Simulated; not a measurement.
# MgSe, first-principles data

MgSe:
```
CELL_PARAMETERS angstrom
      4.22287     0.00000     0.00000
     -2.11143     3.65711     0.00000
      0.00000     0.00000     6.81467
ATOMIC_POSITIONS crystal
  Mg 0.66667 0.33333 0.49813
  Mg 0.33333 0.66667 0.99813
  Se 0.66667 0.33333 0.87687
  Se 0.33333 0.66667 0.37687
```

Space group P6_3mc (No. 186), wurtzite; conventional cell a = b = 4.2229 Å, c = 6.8147 Å, α = β = 90.00°, γ = 120.00°.

Method: r²SCAN (plane waves, PAW). The cell and atoms are relaxed at this level. Other levels are named where they apply.

**Cell and energy**

Volume per atom: 26.31 Å³
Density: 3.26 g/cm³
Formation energy from the elements (no fitted shifts): -1.47 eV/atom

**Electronic structure**

Band gap: 3.35 eV (direct)
Valence-band maximum: at Γ
Conduction-band minimum: at Γ
Electron effective mass: 0.21, 0.22, 0.22 mₑ (principal values)
Electron effective mass with spin–orbit coupling: 0.21, 0.22, 0.22 mₑ (principal values)
Hole effective mass: 0.21, 3.2, 3.2 mₑ (principal values)
HSE06 gap on the r²SCAN cell: 3.63 eV
Gap with spin–orbit coupling: 3.25 eV

**Mechanics**

Bulk modulus (Birch–Murnaghan fit): 49.5 GPa
Pressure derivative B′: 4.0

**Charges**

Bader charges: Mg +1.65, Se -1.65 e

The first step of the workflow began from a Materials Project structure, measured or hypothetical; the Crystallography Open Database copy checked does not list it. COD files the formula under space group No. 225. Whether it is the stable phase at ambient conditions was not checked. The cell was relaxed with r²SCAN under the symmetry of its start; its stability against distortions is not shown here. The references are the lowest solids computed at this level, not always the standard phases. Scalar-relativistic: spin–orbit coupling is off unless named, which matters more the heavier the elements.

Potentials: the earlier of the program's two PAW sets. The files were generated under PBE; for other functionals the program regenerates the frozen cores, and for LDA and PBEsol the local potential too.
